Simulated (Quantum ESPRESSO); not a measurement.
```yaml
crystal:
  lattice:
    - [7.58388, 0.00000, 0.00000]
    - [0.00000, 7.58388, 0.00000]
    - [0.00000, 0.00000, 4.61946]
  atoms:
    - { symbol: Sn, position: [0.00000, 0.00000, 0.00000] }
    - { symbol: Sn, position: [0.50000, 0.50000, 0.50000] }
    - { symbol: I, position: [0.29597, 0.29597, 0.00000] }
    - { symbol: I, position: [0.70403, 0.70403, 0.00000] }
    - { symbol: I, position: [0.20403, 0.79597, 0.50000] }
    - { symbol: I, position: [0.79597, 0.20403, 0.50000] }
```
The geometry is a computed Materials Project entry, not a measured one. It is SnI2 in P4₂/mnm; whether this form has been observed was not checked. Stability against distortions was not tested.

A lattice sum over point charges, one formal value an element (Sn +2, I -1), with no Sternheimer factor, costs far less than a self-consistent run. Taken along the main axis of each site's self-consistent tensor, it gives:

```
site                  V along that axis, point charges (a.u.)
--------------------  ---------------------------------------
Sn (atoms 1, 2)                                         0.004
I (atoms 3, 4, 5, 6)                                   -0.023
```

Q: How do the values of the PAW reconstruction of the field gradient on a scalar-relativistic PBE ground state (a modified build of Quantum ESPRESSO, JTH datasets) compare?

A: 
```
site  Vzz, PAW (a.u.)  PAW over point charges
----  ---------------  ----------------------
Sn             -0.170                     -40
I              -3.825                     160
```
Along that axis the sign differs on Sn.  Cores are frozen. Sn, I had no test against all-electron runs. Spin–orbit coupling is left out, a limit on Sn, I.
